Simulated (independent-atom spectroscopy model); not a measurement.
X-ray reflectivity of In / Si

Simulated: specular X-ray reflectivity by Parratt recursion with Névot-Croce roughness and Henke factors; no beam divergence or background; θ is the grazing angle of incidence, not 2θ. Photon energy 8047.8 eV; layers from the top.

```csv
layer,density (g/cm³),thickness (nm),roughness of its top (nm)
In,6.88,6.1,0.81
Si,2.33,substrate,0.83
```

```tsv
θ (°)	log₁₀ R
0.1	-0.03
0.15	-0.05
0.2	-0.08
0.25	-0.25
0.3	-0.42
0.35	-0.59
0.4	-0.79
0.45	-1.01
0.5	-1.25
0.55	-1.52
0.6	-1.83
0.65	-2.19
0.7	-2.62
0.75	-3.13
0.8	-3.61
0.85	-3.61
0.9	-3.43
0.95	-3.32
1	-3.30
1.05	-3.33
1.1	-3.42
1.15	-3.55
1.2	-3.72
1.25	-3.93
1.3	-4.19
1.35	-4.51
1.4	-4.90
1.45	-5.35
1.5	-5.66
1.55	-5.58
1.6	-5.44
1.65	-5.36
1.7	-5.35
1.75	-5.40
1.8	-5.50
1.85	-5.63
1.9	-5.81
1.95	-6.03
2	-6.29
2.05	-6.61
```

The reflectivity stays below one half from 0.3° on. Away from its ends the grid shows 2 minima deeper than 0.02 in log₁₀ R, and log₁₀ R is -6.6 at 2.05°.
